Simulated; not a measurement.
Problem. Rb2PtCl6 in space group Fm-3m (No. 225; Rb on 8c, Pt on 4a, Cl on 24e) is relaxed with plane-wave PAW HSE06. What lattice parameters of the conventional cell result?

Solution. a = 10.148 Å.

Problem. Give the free coordinates with the occupied sites.

Solution. In one choice of origin and axes:

| atom | site | symmetry | x | y | z |
|---|---|---|---|---|---|
| Rb | 8c | -43m | 0.2500 | 0.2500 | 0.2500 |
| Pt | 4a | m-3m | 0.0000 | 0.0000 | 0.0000 |
| Cl | 24e | 4m.m | 0.0000 | 0.0000 | 0.2288 |

Problem. Is it a metal or does it have a gap at this level?

Solution. A gap of 3.44 eV, direct.

The first step of the workflow began from a Materials Project structure, measured or hypothetical; the Crystallography Open Database files this formula in space group No. 225, but the cells were not matched. Whether it is the stable phase at ambient conditions was not checked. The HSE06 relaxation kept the symmetry of its start; whether a distortion lowers the energy is not shown. No spin polarisation was allowed. The hybrid was solved on a coarse mesh, the path and, where they were found, the r²SCAN edge points; its band edges are the extreme levels among these. Scalar-relativistic: spin–orbit coupling is off unless named, which matters more the heavier the elements.

Potentials: the later of the program's two PAW sets.
